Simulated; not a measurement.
Te (P3_221) was relaxed and computed twice (plane waves, PAW), once with LDA and once with PBE.

```tsv
	run 1	run 2
cell	a = b = 4.5243 Å, c = 5.9514 Å, α = β = 90.00°, γ = 120.00°	a = b = 4.278 Å, c = 5.927 Å, α = β = 90.00°, γ = 120.00°
gap (eV)	0.21	none
B₀ by P(V) fit (GPa)	17.2	36.6
```

Question: Which run used which functional?

Answer: Run 1 is PBE, run 2 is LDA.

Not the usual ambient phase: Te, P3_221 (Te on 3a). Weakly bound layers, chains or molecules computed without a dispersion correction, so cells and soft constants are ill determined: Te, P3_221 (Te on 3a) with PBE; Te, P3_221 (Te on 3a) with LDA. All cells were relaxed under the symmetry of their starts (and spin orders); stability against distortions was not tested throughout. Scalar-relativistic: spin–orbit coupling is off unless named, which matters more the heavier the elements.

Potentials: the later of the program's two PAW sets.

The program is a plane-wave DFT code.
